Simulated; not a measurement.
Input:

Input:
```yaml
crystal:
  lattice:
    - [2.8228325744, 0.0, 0.0]
    - [-1.4114162872, 2.4446447201, 0.0]
    - [0.0, 0.0, 5.7538641966]
  atoms:
    - { symbol: W, position: [0.0, 0.0, 0.0] }
    - { symbol: W, position: [0.0, 0.0, 0.5] }
    - { symbol: N, position: [0.3333333333, 0.6666666667, 0.25] }
    - { symbol: N, position: [0.6666666667, 0.3333333333, 0.75] }
kpoints:
  mp_grid: { grid: [17, 17, 7] }
hamiltonian:
  xc: pbesol
  pseudopotentials: { paw: { folder: ./paw }, kind: paw }
scf:
  occupations: { method: fermi_dirac, width: 0.1 }
phonons:
  method: dfpt
  response_accuracy: low
  eigenvectors: true
  rigid_motions: translations
```

Output (shortened):

```
Pseudopotential: W, paw, valence charge 14
Pseudopotential: N, paw, valence charge 5
Functional definition: PBEsol
Crystal: 4 atoms, lattice volume = 39.706 Å³
Basis set: ecut = 420 eV, 787 PW (Γ), exchange–correlation on 40×40×80 points (8 copies of the dense FFT grid, shifted against one another)
Bands: 23, of which v1, the nominal top of the filled ones, is band 19 counted from 1 (18 counted from 0)
Symmetry: 24 space group operations
k-points: 540 of 2023 (irreducible under 2 space group operations, time reversal used)
SCF iter   1: F=—  HF=-21274.486895 eV  |F-HF|=—  |Δ(HF+E_count)|=         —  Δρ=8.78e-2  dr2=3.27e0  ethr=3.10e-3  ⟨swp⟩=5.1  Hψ=53705  notcnv=0
preconditioner: auto → Kerker (q_TF=auto, 2.708 Å⁻¹)
SCF iter   2: F=—  HF=-21273.748695 eV  |F-HF|=—  |Δ(HF+E_count)|=   7.38e-1  Δρ=3.42e-2  dr2=2.44e-1  ethr=3.10e-3  ⟨swp⟩=2.0  Hψ=24104  notcnv=0
SCF iter   3: F=—  HF=-21273.692555 eV  |F-HF|=—  |Δ(HF+E_count)|=   5.61e-2  Δρ=1.65e-2  dr2=5.23e-2  ethr=6.42e-4  ⟨swp⟩=2.3  Hψ=15898  notcnv=0
SCF iter   4: F=—  HF=-21273.680185 eV  |F-HF|=—  |Δ(HF+E_count)|=   1.24e-2  Δρ=1.65e-3  dr2=1.03e-3  ethr=1.38e-4  ⟨swp⟩=2.7  Hψ=20401  notcnv=0
SCF iter   5: F=—  HF=-21273.680085 eV  |F-HF|=—  |Δ(HF+E_count)|=   1.00e-4  Δρ=4.77e-4  dr2=1.14e-4  ethr=2.71e-6  ⟨swp⟩=2.0  Hψ=17927  notcnv=0
SCF iter   6: F=—  HF=-21273.680063 eV  |F-HF|=—  |Δ(HF+E_count)|=   2.26e-5  Δρ=8.50e-5  dr2=1.94e-6  ethr=3.00e-7  ⟨swp⟩=2.0  Hψ=18262  notcnv=0
SCF iter   7: F=—  HF=-21273.680063 eV  |F-HF|=—  |Δ(HF+E_count)|=   3.92e-7  Δρ=1.07e-5  dr2=3.69e-8  ethr=5.10e-9  ⟨swp⟩=2.0  Hψ=18286  notcnv=0
SCF iter   8: F=—  HF=-21273.680063 eV  |F-HF|=—  |Δ(HF+E_count)|=  7.75e-10  Δρ=1.78e-6  dr2=9.22e-10  ethr=9.72e-11  ⟨swp⟩=2.5  Hψ=21930  notcnv=0
SCF iter  10: F=-21273.680063 eV  HF=-21273.680063 eV  |F-HF|=0.00e0  |Δ(HF+E_count)|=  1.46e-11  Δρ=4.57e-8  dr2=5.06e-13  ethr=1.00e-12  ⟨swp⟩=5.4  Hψ=52475  notcnv=0
the search or the solves at the SCF's close seem to have found levels that the self-consistency loop had missed (the run counts 5) …
SCF 1 converged in 10 iterations: F = -21273.680063 eV  dr2 = 5.06e-13
DFPT response loops at Γ: preconditioner auto → Kerker (q_TF=auto, 2.708 Å⁻¹) (partly filled bands, converged f_vac=0.000) …
SCF converged after 10 iterations
Free energy (F): -21273.680063 eV
Harris-Foulkes:  -21273.680063 eV  (|F-HF|=0.00e0)
Internal energy: -21273.627924 eV  (E = F + TS)
E sigma→0 (E₀):  -21273.653993 eV
Entropy (-TS):   -0.052139 eV (-13.035 meV/atom)
Fermi energy:    22.705196 eV
--- Per-component energies (eV) ---
  E_band       = -73.792984
  E_kinetic    = 1108.561433
  E_local      = -1203.439596  (includes V_loc(G=0)·N_el)
  E_nonlocal   = 24.437054
  E_hartree    = 490.317712
  E_xc         = -652.098402
  E_vxc        = -615.623221  (∫ρ·V_xc dr)
  E_paw        = -17148.527881  (= ΣΔE_a)
  E_vpaw       = -368.365944  (= ΣTr[D̂ρ^β])
  E_aug_tail   = 0.001874  (compensation charges beyond the density's cutoff)
  E_ewald      = -3893.380032
  E_core_change = 0.499913  (= ΣΔE_core)
  E_smearing   = -0.052139  (= −TS)
  E_closure    = 0.000000  (closes the sum)
  Σ components = -21273.680063   (vs F -21273.680063, Δ=0.00e0)
  [band-id]    e_kinetic+e_local+e_nonlocal+2·e_hartree+e_vxc+e_vpaw+e_augmentation_tail = -73.792976   (vs E_band -73.792984, Δ=7.98e-6)
--- Band table (eV; the first three rows and the last of 540) ---
  k-point 0: bands = ["-52.4037", "-52.3676", "-17.2988", "-16.5783", "-16.1445", "-16.1445", "-16.0855", "-16.0855", "3.7707", "6.4580", "11.9482", "16.5845", "16.5845", "16.6852", "18.2733", "20.0216", "20.0216", "20.8194", "20.8194", "21.6502", "21.6502", …
  k-point 1: bands = ["-52.4020", "-52.3694", "-17.2650", "-16.6161", "-16.1416", "-16.1416", "-16.0884", "-16.0884", "3.8767", "6.2702", "12.1951", "16.3450", "16.6731", "16.6731", "18.5604", "19.4438", "19.4438", "21.3718", "21.3718", "21.7121", "21.7121", …
  k-point 2: bands = ["-52.3970", "-52.3745", "-17.1693", "-16.7205", "-16.1335", "-16.1335", "-16.0967", "-16.0967", "4.1816", "5.8002", "12.8409", "15.5894", "16.9364", "16.9364", "18.6546", "18.6546", "19.2157", "21.8809", "21.8809", "21.9906", "21.9906", …
  k-point 539: bands = ["-52.3085", "-52.3008", "-16.9778", "-16.9538", "-16.8173", "-16.6790", "-16.5343", "-16.5154", "6.1762", "6.2663", "14.2398", "14.5960", "14.8693", "14.9904", "16.7537", "17.1036", "20.0907", "20.2846", "21.9839", "22.7392", …
--- Phonons (Γ-DFPT): 4 representative perturbations + reference, on 540 of 2023 k-points (Σ response iterations 12) ---
  ASR residual: 5.547e-4 → 0.000e0 eV/Å²; symmetrization residual: 2.343e-5 eV/Å²
  ASR residual per site (eV/Å²): 5.55e-4 5.55e-4 6.64e-5 6.64e-5
  Γ frequencies (cm⁻¹): 0.00 0.00 0.00 118.38 118.38 243.53 420.63 479.20 479.20 535.24 535.24 630.88
  non-analytic LO–TO correction: not included (Born effective charges unavailable; polar crystals: no LO–TO splitting at Γ)
```

Cost: about 2.7 core-minutes (a rough figure) on shared cores.

Space group P6_3/mmc (NiAs type). The start of the workflow was typed in or built on a structure type; neither database checked (COD, Materials Project) lists it. COD files the formula under space group No. 187, 225, so this cell is another polymorph or a model. Whether it is the stable phase at ambient conditions was not checked. The cell was relaxed with PBEsol under the symmetry of its start; of distortions, only those at the zone centre were tested. The run is not spin-polarised. As this level gives no gap, phonon frequencies hold no LO–TO term and depend on the k-mesh and smearing (Fermi–Dirac, 0.1 eV here). Spin–orbit coupling is left out wherever it is not named.

Potentials: the earlier of the program's two PAW sets. The files were generated under PBE; for other functionals the program regenerates the frozen cores, and for LDA and PBEsol the local potential too.

The program is a plane-wave DFT code.
